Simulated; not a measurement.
Cd2TeSe in space group R3m (No. 160; Cd on 3a, Cd on 3a, Te on 3a, Se on 3a), PBE in a plane-wave PAW code, all energies at zero smearing, with the estimated change up to a 700 eV cutoff added, with one set of potentials and settings (totals compare only within such a set). Cell of 4 atoms (2 Cd, 1 Te, 1 Se): -28960.070 eV.

| element | reference phase | E (eV/atom) |
|---|---|---|
| Cd | P6_3/mmc, 2 atoms in the cell | -8254.4547 |
| Te | P3_221, 3 atoms in the cell | -6979.9590 |
| Se | P3_121, 3 atoms in the cell | -5469.0798 |

Formation energy per atom, worked out: (-28960.070 − 2×(-8254.4547) − 1×(-6979.9590) − 1×(-5469.0798))/4 = -0.530 eV/atom (-51 kJ per mol of atoms), at 0 K, without zero-point energy or fitted corrections.

The workflow started from a Materials Project entry (that database holds measured and hypothetical structures alike); the Crystallography Open Database copy checked does not list it. Whether it is the stable phase at ambient conditions was not checked. Symmetry was held in the PBE relaxation; of distortions, only those at the zone centre were tested. The references are the lowest solids computed at this level, not always the standard phases. Spin–orbit coupling is left out wherever it is not named.

Potentials: the later of the program's two PAW sets.
